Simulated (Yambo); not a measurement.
**Optical response of SiBr₃**

```
SiBr3
1.0
    3.32396    -5.72565    -0.00063
    3.32396     5.72565    -0.00063
   -2.32201     0.00000     7.13509
Si Br
2 6
Direct
  0.45204   0.45204   0.33646
  0.54796   0.54796   0.66354
  0.74456   0.74456   0.25390
  0.25544   0.25544   0.74610
  0.42154   0.10346   0.23079
  0.57846   0.89654   0.76921
  0.89654   0.57846   0.76921
  0.10346   0.42154   0.23079
```

Yambo, RPA with local fields on PBEsol bands; 4×4×2 mesh, 195 bands, 3 Ry local-field block, 0.2 eV broadening; field along x.

| E (eV) | Im ε | Re ε | Im ε, independent particles |
|---|---|---|---|
| 0.0 | 0.00 | 3.08 | 0.00 |
| 0.4 | 0.01 | 3.09 | 0.01 |
| 0.8 | 0.01 | 3.10 | 0.02 |
| 1.1 | 0.02 | 3.13 | 0.03 |
| 1.5 | 0.02 | 3.16 | 0.04 |
| 1.9 | 0.03 | 3.21 | 0.06 |
| 2.2 | 0.04 | 3.28 | 0.08 |
| 2.6 | 0.05 | 3.37 | 0.11 |
| 3.0 | 0.07 | 3.49 | 0.15 |
| 3.4 | 0.10 | 3.65 | 0.23 |
| 3.8 | 0.17 | 3.88 | 0.39 |
| 4.1 | 0.35 | 4.25 | 0.93 |
| 4.5 | 0.90 | 4.52 | 2.87 |
| 4.9 | 1.35 | 4.50 | 3.54 |
| 5.2 | 2.16 | 4.32 | 4.07 |
| 5.6 | 2.43 | 3.58 | 4.36 |
| 6.0 | 2.08 | 3.23 | 4.19 |
| 6.4 | 1.85 | 3.21 | 3.73 |
| 6.8 | 2.05 | 3.58 | 4.53 |
| 7.1 | 2.26 | 3.59 | 5.41 |
| 7.5 | 2.86 | 3.82 | 5.90 |
| 7.9 | 3.56 | 3.18 | 4.60 |
| 8.2 | 3.59 | 2.62 | 4.44 |
| 8.6 | 4.44 | 2.31 | 4.06 |
| 9.0 | 3.73 | 1.01 | 4.06 |
| 9.4 | 3.38 | 0.99 | 4.09 |
| 9.8 | 3.14 | 0.87 | 4.13 |
| 10.1 | 3.19 | 0.53 | 3.60 |
| 10.5 | 2.94 | 0.24 | 3.14 |
| 10.9 | 2.46 | -0.09 | 2.65 |
| 11.2 | 2.18 | 0.09 | 2.64 |
| 11.6 | 1.97 | 0.03 | 2.24 |
| 12.0 | 1.87 | 0.15 | 2.20 |
| 12.4 | 1.90 | -0.06 | 1.73 |
| 12.8 | 1.53 | -0.16 | 1.40 |
| 13.1 | 1.33 | -0.02 | 1.30 |
| 13.5 | 1.25 | 0.03 | 1.15 |
| 13.9 | 1.17 | 0.01 | 1.02 |
| 14.2 | 1.02 | 0.15 | 1.02 |
| 14.6 | 1.03 | 0.20 | 0.91 |
| 15.0 | 0.99 | 0.16 | 0.82 |
| 15.4 | 0.94 | 0.22 | 0.76 |
| 15.8 | 0.92 | 0.16 | 0.71 |
| 16.1 | 0.83 | 0.12 | 0.63 |
| 16.5 | 0.69 | 0.17 | 0.57 |
| 16.9 | 0.66 | 0.24 | 0.58 |
| 17.2 | 0.63 | 0.24 | 0.51 |
| 17.6 | 0.54 | 0.24 | 0.47 |
| 18.0 | 0.48 | 0.31 | 0.47 |
| 18.4 | 0.47 | 0.37 | 0.47 |
| 18.8 | 0.43 | 0.41 | 0.44 |
| 19.1 | 0.44 | 0.43 | 0.42 |
| 19.5 | 0.44 | 0.47 | 0.42 |
| 19.9 | 0.43 | 0.46 | 0.37 |

Structure narrower than a few tenths of an eV can come from the finite k mesh. Convergence of the RPA response with its 4×4×2 mesh was not tested. No excitonic effects at this level.

Spin-orbit coupling is not included.

Geometry relaxed with PBE+D3(BJ).
